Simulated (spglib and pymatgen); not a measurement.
# LaOF in P4/nmm

Space group P4/nmm, origin choice 1 (No. 129); a = b = 4.0692 Å, c = 5.8139 Å, α = β = γ = 90.00°

```csv
atom,site,symmetry,x,y,z
La,2c,4mm,0.0000,0.5000,0.2843
O,2b,-4m2,0.5000,0.5000,0.5000
F,2a,-4m2,0.0000,0.0000,0.0000
```

Q: Decompose the zone-centre vibrations into irreducible representations and say which are IR or Raman active.

A: Point group 4/mmm, 6 atoms in the primitive cell, 18 modes. Γ = A1g + 2B1g + 3Eg + 3A2u + 3Eu. Acoustic: A2u + Eu. IR active: 2A2u + 2Eu. Raman active: A1g + 2B1g + 3Eg. Silent: none. (Labels as in phonopy's character tables, standard setting.)

Coordinates from mp-7100 of the Materials Project (computed, not measured). Analysis: spglib and pymatgen, 0.01 Å.
